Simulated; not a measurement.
An unnamed-code run. Input:

Unnamed-code input:
```yaml
crystal:
  lattice:
    - [1.665543622, -7.3564066, 0.0]
    - [1.665543622, 7.3564066, 0.0]
    - [0.0, 0.0, 3.1260949192]
  atoms:
    - { symbol: Al, position: [0.7001276552, 0.2998723448, 0.75] }
    - { symbol: Al, position: [0.2998723448, 0.7001276552, 0.25] }
    - { symbol: B, position: [0.4698933758, 0.5301066242, 0.25] }
    - { symbol: B, position: [0.5301066242, 0.4698933758, 0.75] }
    - { symbol: Nb, position: [0.0881174563, 0.9118825437, 0.25] }
    - { symbol: Nb, position: [0.9118825437, 0.0881174563, 0.75] }
kpoints:
  mp_grid: { grid: [13, 13, 13] }
basis: { xc_grid: 2 }
hamiltonian:
  xc: pbe
  pseudopotentials: { kind: paw }
scf:
  occupations: { method: gaussian, width: 0.05 }
relax:
  f_tol: 0.01
  max_steps: 60
  cell: { stress_tol: 0.015 }
output: { eigenvalues: true }
```

Output (shortened):

```
Relaxation: its limit of steps is 60 (relax.max_steps)
basis.fft_grid_basis auto: the FFT boxes are laid along the combinations [[1, 1, 0], [0, 1, 0], [0, 0, 1]] of the cell's own vectors, 3.331, 7.543 and 3.126 Å …
Pseudopotentials: kind: paw
Pseudopotential: Al, paw, valence charge 3
Pseudopotential: B, paw, valence charge 3
Pseudopotential: Nb, paw, valence charge 13
Functional definition: PBE
Crystal: 6 atoms, lattice volume = 76.604 Å³
Basis set: ecut = 420 eV, 1527 PW (Γ), FFT grids on a1+a2, a2, a3, exchange–correlation on 48×108×48 points (8 copies of the dense FFT grid, shifted against one another)
Bands: 25, of which v1, the nominal top of the filled ones, is band 19 counted from 1 (18 counted from 0)
Symmetry: 8 space group operations
Space group: Cmcm (ITA 63), of the structure as read, at distance tolerance 4.2e-5 Å
k-points: 343 of 2197
Initial wavefunctions: pseudopotential atomic-orbital guess
Eigensolver: davidson
Functional: x = pbe(κ = 0.804, μ = 0.2195149727645171), c = pbe(β = 0.06672455060314922)
all-band conjugate gradients solve this SCF's bands
SCF 1 converged in 6 iterations: F = -10494.659490 eV  dr2 = 7.67e-9
relax step   1: F+E_penalty+E_count = -10494.65948972 eV  Δ(F+E_penalty+E_count) = +0.000e0 eV  max|allowed force component| = 1.948e-2 eV/Å  Δτ_max = 0.0000 Å  P = -0.035 GPa  Ω = 76.604 Å³  (6 SCF iters, dr2 threshold 1.00e-7 eV, accepted)
density extrapolation: transplant  |δρ|_rms = 4.432e-2 e/Å³  SAD shift = 4.297e-3 e/Å³
Crystal: 6 atoms, lattice volume = 76.607 Å³
Initial density: handed on by an earlier stage of this run
Initial wavefunctions: those handed on with the density
SCF 2 converged in 6 iterations: F = -10494.660536 eV  dr2 = 2.00e-10
relax step   2: F+E_penalty+E_count = -10494.66053643 eV  Δ(F+E_penalty+E_count) = -1.047e-3 eV  max|allowed force component| = 4.973e-2 eV/Å  Δτ_max = 0.0028 Å  P = -0.020 GPa  Ω = 76.607 Å³  energy of the carried Pulay correction = -1.922e-6 eV  (6 SCF …
density extrapolation: transplant  |δρ|_rms = 4.443e-2 e/Å³  SAD shift = 4.770e-3 e/Å³
Crystal: 6 atoms, lattice volume = 76.579 Å³
SCF 3 converged in 6 iterations: F = -10494.660760 eV  dr2 = 3.13e-11
relax step   3: F+E_penalty+E_count = -10494.66076012 eV  Δ(F+E_penalty+E_count) = -2.237e-4 eV  max|allowed force component| = 3.340e-2 eV/Å  Δτ_max = 0.0034 Å  P = -0.034 GPa  Ω = 76.579 Å³  energy of the carried Pulay correction = +1.635e-5 eV  (6 SCF …
density extrapolation: transplant  |δρ|_rms = 4.445e-2 e/Å³  SAD shift = 1.135e-3 e/Å³
Crystal: 6 atoms, lattice volume = 76.574 Å³
SCF 4 converged in 6 iterations: F = -10494.660848 eV  dr2 = 4.33e-12
relax step   4: F+E_penalty+E_count = -10494.66084833 eV  Δ(F+E_penalty+E_count) = -8.822e-5 eV  max|allowed force component| = 1.691e-2 eV/Å  Δτ_max = 0.0012 Å  P = +0.019 GPa  Ω = 76.574 Å³  energy of the carried Pulay correction = +1.974e-5 eV  (6 SCF …
density extrapolation: transplant  |δρ|_rms = 4.446e-2 e/Å³  SAD shift = 3.966e-4 e/Å³
Crystal: 6 atoms, lattice volume = 76.580 Å³
SCF 5 converged in 6 iterations: F = -10494.660863 eV  dr2 = 1.66e-11
relax step   5: F+E_penalty+E_count = -10494.66086318 eV  Δ(F+E_penalty+E_count) = -1.485e-5 eV  max|allowed force component| = 1.013e-2 eV/Å  Δτ_max = 0.0016 Å  P = +0.021 GPa  Ω = 76.580 Å³  energy of the carried Pulay correction = +1.575e-5 eV  (6 SCF …
density extrapolation: transplant  |δρ|_rms = 4.448e-2 e/Å³  SAD shift = 2.478e-4 e/Å³
Crystal: 6 atoms, lattice volume = 76.591 Å³
SCF 6 converged in 6 iterations: F = -10494.660867 eV  dr2 = 7.80e-12
relax step   6: F+E_penalty+E_count = -10494.66086739 eV  Δ(F+E_penalty+E_count) = -4.211e-6 eV  max|allowed force component| = 5.558e-4 eV/Å  Δτ_max = 0.0009 Å  P = -0.001 GPa  Ω = 76.591 Å³  energy of the carried Pulay correction = +8.525e-6 eV  (6 SCF …
Crystal: 6 atoms, lattice volume = 76.591 Å³
Initial wavefunctions: pseudopotential atomic-orbital guess (no wavefunctions were taken with the density)
SCF 7 converged in 8 iterations: F = -10494.660881 eV  dr2 = 4.92e-16
relax step   7: F+E_penalty+E_count = -10494.66088143 eV  Δ(F+E_penalty+E_count) = -1.404e-5 eV  max|allowed force component| = 5.700e-4 eV/Å  Δτ_max = 0.0000 Å  P = +0.000 GPa  Ω = 76.591 Å³  stress off target by 1.07e-2 GPa  SCF on the basis re-selected at …
SCF converged after 8 iterations
Stability not checked: this state was not tested for a lower state beside it, because too few of the mixer's solves of this state at the end of the SCF gave a …
Free energy (F): -10494.660881 eV
Harris-Foulkes:  -10494.660881 eV  (|F-HF|=1.82e-12)
Internal energy: -10494.658601 eV  (E = F + TS)
E sigma→0 (E₀):  -10494.659741 eV
Entropy (-TS):   -0.002281 eV (-0.380 meV/atom)
Fermi energy:    13.798381 eV
--- Per-component energies (eV) ---
  E_band       = -154.446885
  E_kinetic    = 936.141037
  E_local      = -2455.359171  (includes V_loc(G=0)·N_el)
  E_nonlocal   = 280.062956
  E_hartree    = 938.040646
  E_xc         = -498.025738
  E_vxc        = -564.483287  (∫ρ·V_xc dr)
  E_paw        = -7238.283609  (= ΣΔE_a)
  E_vpaw       = -226.889718  (= ΣTr[D̂ρ^β])
  E_aug_tail   = 0.000007  (compensation charges beyond the density's cutoff)
  E_ewald      = -2457.234729
  E_smearing   = -0.002281  (= −TS)
  E_closure    = 0.000000  (closes the sum)
  Σ components = -10494.660881   (vs F -10494.660881, Δ=0.00e0)
--- Forces (eV/Å), atoms counted from 1 ---
  atom   1  Al     0.00000000     0.00047666     0.00000000
  atom   2  Al     0.00000000    -0.00047666     0.00000000
  atom   3  B      0.00000000    -0.00007594     0.00000000
  atom   4  B      0.00000000     0.00007594     0.00000000
  atom   5  Nb     0.00000000    -0.00057003     0.00000000
  atom   6  Nb     0.00000000     0.00057003     0.00000000
  max |Σ_I F_I| component: 1.08e-19 eV/Å
--- Stress (GPa, compression-positive) ---
        0.006787       0.000000       0.000000
        0.000000       0.003880       0.000000
        0.000000       0.000000      -0.010652
  P = ⅓ Tr σ = 0.0000 GPa (0.000 kbar)
  The stress holds the Pulay correction. Without it, at fixed plane waves, as pw.x and ABINIT print it: P = -0.1053 GPa
  The stress includes an estimate of the error left by incomplete SCF convergence (largest component 0.0000 GPa).
--- Band table (eV; the first three rows and the last of 343) ---
  k-point 0: bands = ["-40.8885", "-40.8292", "-17.2392", "-17.0000", "-16.9182", "-16.7881", "-16.7602", "-16.6450", "2.1499", "5.1138", "5.9922", "10.2834", "10.6215", "10.6349", "10.9235", "11.4573", "11.6850", "14.1354", "15.3014", "15.5882", "16.1689", …
  k-point 1: bands = ["-40.8853", "-40.8278", "-17.2324", "-16.9958", "-16.9163", "-16.8256", "-16.7520", "-16.6719", "2.2334", "5.1850", "6.1007", "9.9316", "10.3063", "10.6941", "11.5177", "11.5179", "11.6766", "14.0342", "15.0639", "15.2841", "15.6109", …
  k-point 2: bands = ["-40.8763", "-40.8238", "-17.2144", "-16.9838", "-16.9112", "-16.9059", "-16.7532", "-16.7439", "2.4778", "5.3987", "6.4149", "9.0448", "10.3677", "10.8450", "11.5898", "11.6653", "12.0981", "13.5656", "14.5575", "14.9948", "15.0067", …
  k-point 342: bands = ["-40.8222", "-40.8150", "-17.2499", "-17.2470", "-16.9110", "-16.9010", "-16.8953", "-16.8572", "4.7208", "5.4480", "7.3640", "8.2399", "10.1017", "10.7975", "10.8394", "11.1285", "11.1504", "11.4825", "14.5096", "14.8203", "14.8765", …
  band table: 25 of 25 bands, residual norms ≤ 1.0e-3 eV
--- Relaxed structure (6 steps of the walk, 6 accepted, 1 SCFs on fresh bases) ---
  F+E_penalty+E_count = -10494.66088143 eV   max|allowed force component| = 5.700e-4 eV/Å   (the final SCF, on the basis selected at the relaxed cell)
to start a new deck from the relaxed geometry:
  cell:  # Å, volume = 76.5914 Å³
    - [1.6729055426161117, -7.3518667521719925, 0.0]
    - [1.6729055426161117, 7.3518667521719925, 0.0]
    - [0.0, 0.0, 3.1137309534755033]
  atoms:
    - { symbol: Al, position: [0.7003823974476395, 0.2996176025523607, 0.7499999999999999] }
    - { symbol: Al, position: [0.2996176025523607, 0.7003823974476395, 0.24999999999999997] }
    - { symbol: B, position: [0.4699551926740297, 0.5300448073259705, 0.24999999999999997] }
    - { symbol: B, position: [0.5300448073259705, 0.4699551926740297, 0.7499999999999999] }
    - { symbol: Nb, position: [0.08820432197067335, 0.9117956780293268, 0.24999999999999997] }
    - { symbol: Nb, position: [0.9117956780293268, 0.08820432197067335, 0.7499999999999999] }
```

Cost: around 4 core-minutes (rough) on shared cores.

The start of the workflow was typed in or built on a structure type; neither database checked (COD, Materials Project) lists it. Whether it is the stable phase at ambient conditions was not checked. The PBE relaxation kept the symmetry of its start; its stability against distortions is not shown here. No spin polarisation was allowed. Scalar-relativistic: spin–orbit coupling is off unless named, which matters more the heavier the elements.

Potentials: the later of the program's two PAW sets.

The unnamed code is a plane-wave DFT program.
